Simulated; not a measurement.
Fe₃SiTe₂:
```yaml
crystal:
  lattice:
    - [3.96815, 0.00000, 0.00000]
    - [-1.98408, 3.43652, 0.00000]
    - [0.00000, 0.00000, 37.00000]
  atoms:
    - { symbol: Fe, position: [0.00000, 0.00000, 0.53280] }
    - { symbol: Fe, position: [0.00000, 0.00000, 0.46720] }
    - { symbol: Fe, position: [0.33333, 0.66667, 0.50000] }
    - { symbol: Si, position: [0.66667, 0.33333, 0.50000] }
    - { symbol: Te, position: [0.33333, 0.66667, 0.56959] }
    - { symbol: Te, position: [0.33333, 0.66667, 0.43041] }
```
The run is spin-polarised; directions of the spins, atom by atom: ↑ ↑ ↑ 0 0 0.
The layer is periodic in x and y and isolated along z.

Relaxed with PBE. Special points in fractions of this cell's reciprocal vectors: Γ (0.000, 0.000, 0.000); M (0.500, 0.000, 0.000); K (0.333, 0.333, 0.000).

Q: List the band energies nearest the Fermi level at these points for plane-wave PAW PBE.

A: In eV from the Fermi level; about four levels below and three above (degenerate sets whole), none deeper than 8.9 eV; points with the same levels are listed once.

```tsv
k	below	above
Γ ↑	-2.20 -2.20 -1.12 -1.12 -1.10	0.23 0.44 0.44
M ↑	-1.59 -1.58 -1.34 -0.79	0.29 1.81 1.94
K ↑	-1.56 -1.50 -0.88 -0.42	0.10 2.07 2.65
Γ ↓	-0.80 -0.80 -0.61 -0.61	0.26 0.74 0.74
M ↓	-1.09 -0.96 -0.79 -0.01	0.11 0.15 0.23
K ↓	-1.51 -0.94 -0.84 -0.39	0.11 0.20 0.38
```

Space group P-6m2 (Fe3GeTe2-type). The layer was typed in or built on a layer type; whether it exists free-standing was not checked. The PBE relaxation kept the symmetry of its start; whether a distortion lowers the energy is not shown. Magnetic state: ferromagnetic, chosen from 2 collinear starts compared on coarse meshes (ties went to the first, and starts can fall back to one state), not a proven ground state. No Hubbard U is applied. Spin–orbit coupling is left out wherever it is not named.

Potentials: the later of the program's two PAW sets.
